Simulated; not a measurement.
# Lattice vibrations of Mg$_{2}$TeS at Γ

Method: DFT PBE, scalar-relativistic, plane waves, PAW. Cutoff 420 eV, 6×6×6 k-points (Γ-centred), fixed occupations. No spin polarisation. Phonons by linear response, acoustic sum rule imposed.

The cell, relaxed at this level:
```yaml
crystal:
  lattice:
    - [-3.05748, 3.05748, 6.03212]
    - [3.05748, -3.05748, 6.03212]
    - [3.05748, 3.05748, -6.03212]
  atoms:
    - { symbol: Mg, position: [0.87500, 0.41854, 0.04354] }
    - { symbol: Mg, position: [0.37500, 0.83146, 0.95646] }
    - { symbol: Mg, position: [0.58146, 0.62500, 0.45646] }
    - { symbol: Mg, position: [0.16854, 0.12500, 0.54354] }
    - { symbol: Te, position: [0.75000, 0.25000, 0.50000] }
    - { symbol: Te, position: [0.00000, 0.00000, 0.00000] }
    - { symbol: S, position: [0.25000, 0.75000, 0.50000] }
    - { symbol: S, position: [0.50000, 0.50000, 0.00000] }
```

The cell was found from a proposed guess, not taken from experiment. Spin–orbit coupling is left out, which matters for heavy elements.

Question: Give the high-frequency dielectric tensor ε∞.

Answer:
```
4.94 0.00 0.00
0.00 4.94 0.00
0.00 0.00 4.99
```

Question: Give the Born effective charges.

Answer:
```
       atom   Z*xx   Z*yy   Z*zz   mean
Mg (atom 1)   2.02   1.94   1.93   1.96
Te (atom 5)  -1.79  -1.79  -1.65  -1.74
 S (atom 7)  -2.17  -2.17  -2.21  -2.19
```

Question: How large is the static dielectric tensor with the ions free to move, and what share of it is ionic?

Answer:
```
7.8 0.0 0.0
0.0 7.8 0.0
0.0 0.0 7.7
```
The ions give 36 % of its trace.

The PBE phonon run behind this needed 32 min (wall time) on 3 threads of AMD EPYC 7571, with a peak memory of 5.1 GiB. Command: `dft run input.yaml --threads 3 --pin off --max-ram 7680MiB --backend cpu --events-out ev --progress --plain --runs-dir out`. The host was shared, so the time is rough. The program was a development build.
